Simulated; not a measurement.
BeSnN₂ in space group R-3m (No. 166; Sn on 3b, Be on 3a, N on 6c), the unnamed program at the PBEsol level (PAW), all energies at zero smearing, with the estimated change up to a 700 eV cutoff added, with one set of potentials and settings (totals compare only within such a set). Cell of 4 atoms (1 Sn, 1 Be, 2 N): -6797.903 eV.

| element | reference phase | E (eV/atom) |
|---|---|---|
| Sn | I4_1/amd, 2 atoms in the cell | -5949.8528 |
| Be | P6_3/mmc, 2 atoms in the cell | -90.3485 |
| N | Pa-3, 8 atoms in the cell | -378.4910 |

Formation energy per atom, worked out: (-6797.903 − 1×(-5949.8528) − 1×(-90.3485) − 2×(-378.4910))/4 = -0.180 eV/atom (-17 kJ per mol of atoms), at 0 K, without zero-point energy or fitted corrections.

The start of the workflow was typed in or built on a structure type; neither database checked (COD, Materials Project) lists it. Its standing as an ambient phase is unchecked. The PBEsol relaxation kept the symmetry of its start; of distortions, only those at the zone centre were tested. The references are the lowest solids computed at this level, not always the standard phases (solids in place of the gases). Scalar-relativistic: spin–orbit coupling is off unless named, which matters more the heavier the elements.

Potentials: the earlier of the program's two PAW sets. The files were generated under PBE; for other functionals the program regenerates the frozen cores, and for LDA and PBEsol the local potential too.
